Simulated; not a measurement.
**Polymorphs of AlH₂F**

Level of theory: DFT PBE, scalar-relativistic, plane waves, PAW. All cells share a 420 eV cutoff and Γ-centred k meshes spaced at most about 0.3 Å⁻¹ (about 0.25 or finer for metals, 2π included). No spin polarisation.

Formation energies are uncorrected and refer to the elements' standard structures at the same level (F₂, H₂ as molecules).

Temperature and zero-point effects are left out. Only the structures computed here compete, so a lower one can exist. No dispersion correction is applied, so the spacing and binding between layers, chains or molecules are poorly described (Cmmm, P4/mmm at 9.8 Å³/atom, Pmmm, P6/mmm), and this can change margins and order among such cells. Kohn–Sham gaps at this level usually fall short of measured ones. With hydrogen, zero-point motion can shift formation energies by some tens of meV/atom.

Invented guesses were relaxed alike, and ends that match in structure were merged. ΔE counts from the first row. Coordination counts F or H atoms around Al (for each partner element, those within 1.25 times its shortest distance or 1.15 times the sum of covalent radii, where it is the nearest in units of that sum or under 1.3; a plus sign parts groups by distance over the sum of covalent radii). The ends were matched against large subsets of the Crystallography Open Database and the Materials Project, so a missing match doesn't prove that a structure is unreported.

| # | reached from | type and space group | atoms | Å³/atom | coordination | ΔE (meV/atom) | gap on mesh (eV) | in databases | checks |
| --- | --- | --- | --- | --- | --- | --- | --- | --- | --- |
| 1 | ZrTi2O type (Cmmm) | Cmmm (No. 65) | 4 | 12.5 | Al 6 | 0 | 2.93 | no match | imaginary modes on a 2×2×4 q mesh (to 41i cm⁻¹) |
| 2 | CuNiSb2 type (P-3m1) | P-3m1 (No. 164) | 4 | 8.2 | Al 2+6 | 234 | 0.00 | no match | - |
| 3 | CaFeO2 type (P4/mmm) | P4/mmm (No. 123) | 4 | 9.8 | Al 4 | 703 | 0.50 | no match | - |
| 4 | HfGa2Ag type (P4/mmm) | P4/mmm (No. 123) | 4 | 7.2 | Al 4 | 926 | 0.00 | no match | - |
| 5 | CuAgO2 type (Pmmm) | Pmmm (No. 47) | 4 | 10.0 | Al 4 | 1000 | 0.00 | no match | - |
| 6 | Ti2AlC type (P6_3/mmc) | P6_3/mmc (No. 194) | 8 | 7.9 | Al 6 | 1166 | 0.00 | no match | - |
| 7 | Li2NiN type (P6/mmm) | P6/mmm (No. 191) | 4 | 10.8 | Al 2 | 1464 | 0.00 | no match | - |

The lowest: Space group Cmmm (No. 65), orthorhombic, a = 3.668 Å, b = 10.334 Å, c = 2.630 Å. Around Al lie 4 H at 1.76 Å and 2 F at 1.83 Å; around H lie 2 Al at 1.76 Å; around F lie 2 Al at 1.83 Å. Its energy over the elements is −1.092 eV/atom. A negative formation energy is needed for stability but isn't enough: competing phases decide. An observed structure of this formula, if there is one, may be missing.

```cif
data_structure
_symmetry_space_group_name_H-M 'Cmmm'
_symmetry_Int_Tables_number 65
_cell_length_a 3.6677
_cell_length_b 10.3345
_cell_length_c 2.6304
_cell_angle_alpha 90.000
_cell_angle_beta 90.000
_cell_angle_gamma 90.000
_cell_volume 99.70
loop_
_atom_site_label
_atom_site_type_symbol
_atom_site_symmetry_multiplicity
_atom_site_Wyckoff_symbol
_atom_site_fract_x
_atom_site_fract_y
_atom_site_fract_z
_atom_site_occupancy
Al1 Al 2 a 0.00000 0.00000 0.00000 1
H1 H 4 j 0.00000 0.11298 0.50000 1
F1 F 2 b 0.50000 0.00000 0.00000 1
```

The second: Space group P-3m1 (No. 164), trigonal, a = 3.210 Å, c = 3.687 Å. Around Al lie 2 F at 1.84 Å and 6 H at 1.88 Å; around H lie 3 Al at 1.88 Å and 3 H at 1.95 Å; F has 2 Al at 1.84 Å. Counting F or H atoms around Al, the first has Al 6 and the second has Al 2+6. Cells relaxed within their symmetry can be saddle points. Some candidate types were left out of the draw beforehand, so a known form may be missing.
